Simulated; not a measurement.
The layers that confine heat around a phase-change memory cell, and thermal barrier coatings, want the lowest attainable thermal conductivity.

sapphire serves as the reference. High-temperature limit of the Cahill–Pohl model. A layer 10 nm thick carries 3 GW/m².

Methods, by column: v_l, v_t, Young's modulus: r²SCAN, elastic tensor, Hill average; volume per atom: r²SCAN, relaxed cell; gap: r²SCAN.

Started from generated or typed cells, with no claim that the phase is known: 6H-CdS. Runs started from generated or typed cells of the structure named: SnO2. Whether these are the forms stable at ambient conditions was not checked: ZnS (P6₃mc, hP16). No claim is made that these are known or stable phases: Mg2TeS (R3m, hR4). Spin–orbit coupling is left out unless named; in separate runs it moves the gap by Mg2TeS (R3m, hR4) −0.28 eV (PBEsol); it moves the gap of HfSiO4, 6H-CdS, LiNbO3, SnO2 by under 0.05 eV.

Model: κ_min = k_B n^(2/3)(v_l + 2v_t)/2.48 = 0.5567 (v_l + 2v_t)/V^(2/3); drop = flux × thickness/κ_min; relative value = κ_min/κ_min,ref.

```
crystal                        v_l (km/s)  v_t (km/s)  V (Å³/atom)  Young's modulus (GPa)  E_g (eV)  κ_min (W/(m·K))  temperature drop (K)  κ_min (relative)
-----------------------------  ----------  ----------  -----------  ---------------------  --------  ---------------  --------------------  ----------------
α-cristobalite SiO2                  5.55        4.28        14.33                   65.1      6.34            1.331                    23              0.42
ZnS (P6₃mc, hP16)                    5.52        2.94        19.57                   93.0      2.72            0.874                    34              0.27
Mg2TeS (R3m, hR4)                    4.67        2.33        27.86                   44.9      2.09            0.565                    53              0.18
sapphire (α-Al2O3), reference       10.93        6.43         8.50                    408      7.14            3.180                   9.4              1.00
HfSiO4 (I4₁/amd)                     7.49        4.06        10.78                    296      6.00            1.781                    17              0.56
6H-CdS                               4.20        1.90        25.39                   46.8      1.57            0.516                    58              0.16
LiNbO3                               6.66        3.80        10.58                    168      4.00            2.388                    13              0.75
SnO2 (rutile)                        7.00        3.77        12.09                    255      1.77            1.537                    20              0.48
Na2S (anti-fluorite)                 5.51        3.24        23.00                   48.7      3.09            0.825                    36              0.26
```

Q: In one row the value of «κ_min (W/(m·K))» was worked out wrongly and carried along the row. Which row, and what follows once it is corrected?

A: The row of LiNbO3 shows 2.388. From its own inputs, κ_min = 0.5567 × (6.66 + 2 × 3.80)/10.58^(2/3) = 1.647 W/(m·K). Carried on: temperature drop: 3 GW/m² × 10 nm/1.647 = 18 K; relative κ_min: 1.647/3.180 = 0.52. The other rows agree with the rules.

With the correction: By relative κ_min (lowest first): 6H-CdS (0.16 ± 0.0036), Mg2TeS (R3m, hR4) (0.18 ± 0.0040), Na2S (0.26 ± 0.0058), ZnS (P6₃mc, hP16) (0.27 ± 0.0061), α-cristobalite SiO2 (0.42 ± 0.0095), SnO2 (0.48 ± 0.011), LiNbO3 (0.52 ± 0.012), HfSiO4 (0.56 ± 0.012), sapphire (1.00 ± 0.022). The ± follows from allowances picked for this note (v_l 3 %, v_t 3 %, volume per atom 1 %), carried to first order and added in quadrature, each row's own inputs moving alone; ≈ joins neighbours closer than their two ± added in quadrature. 8 of the 8 others clearly beat the reference on this figure.

κ_min estimates the floor for disordered forms near or above the Debye temperature; it is no prediction for the crystal, which as a rule conducts more, and far more where bonds are stiff. Only crystals with gaps over 1.2 eV at this level were drawn, so that electrons carry little heat when undoped. Where several phases of a formula are at hand, those over 0.1 eV/atom above the lowest were not drawn (by r²SCAN where it compared them, else by the largest value; a layered or molecular lowest phase counts only with a dispersion term); other phases could lie lower still. Crystals of Pb, Bi, Tl or Hg, those whose gap spin–orbit coupling moves by over 0.3 eV, and those of Te, I or Sb with no such test at hand were not drawn. Rows are perfect crystals in the structures named, stable or not; films, defects and interfaces will differ. The rows are a sample and no shortlist: familiar crystals first, some related and some not, whatever their agreement with measurement; tables with many equal figures were not kept. Limits of the draw: no hydrogen; for moduli and speeds, an anisotropy index under 2.5, no layered crystals; no unfamiliar magnets, and cubic perovskites only if shown or known to be stable. As a rule kept out of such tables: 4f compounds, open-shell compounds run without a Hubbard term, cells found unstable in the tests at hand, cells close to a higher symmetry, and runs set to a pressure or over 12 % in volume from the crystal's fullest run.
